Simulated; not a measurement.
The relaxed structure here is a generated cell of Cr: the first start was made by placing the elements on the sites of a structure type, and the end was not matched to a known phase here, so it may be hypothetical. Known forms of Cr include space group No. 229.

A relaxed structure of Cr. The numbers are results of PBE (plane waves to 420 eV, PAW, scalar-relativistic), not measurements.

```
CELL_PARAMETERS angstrom
      2.34029     0.00000     0.00000
      0.00000     2.34029     0.00000
      0.00000     0.00000     2.34029
ATOMIC_POSITIONS crystal
  Cr 0.00000 0.00000 0.00000
```

Task: Find the space group and the Wyckoff positions (tolerance 0.01 Å).

Result: Space group Pm-3m (No. 221); a = 2.340 Å, b = 2.340 Å, c = 2.340 Å, α = 90.00°, β = 90.00°, γ = 90.00°

```
atom  site  symmetry       x       y       z
----  ----  --------  ------  ------  ------
Cr      1a      m-3m  0.0000  0.0000  0.0000
```

This is the simple cubic type.

Task: Give the shortest distances between elements (the closest pairs, up to four, under 3.6 Å).

Result: Cr–Cr 2.34 Å.

The volume per atom is 12.82 Å³ and the band gap is zero (metallic). The density of states at the Fermi level is about 1.4 states/eV/atom (0.05 eV Fermi–Dirac broadening, 20×20×20 k-mesh) and the magnetic moment comes out as zero (the starting moments vanished).

No spin polarisation in the result: the starting moments vanished. A magnetic state may lie lower.

The run could not lower the symmetry of its start; a shaken copy of this end point relaxes with PBE to Im-3m (No. 229), 1.03 eV/atom lower.
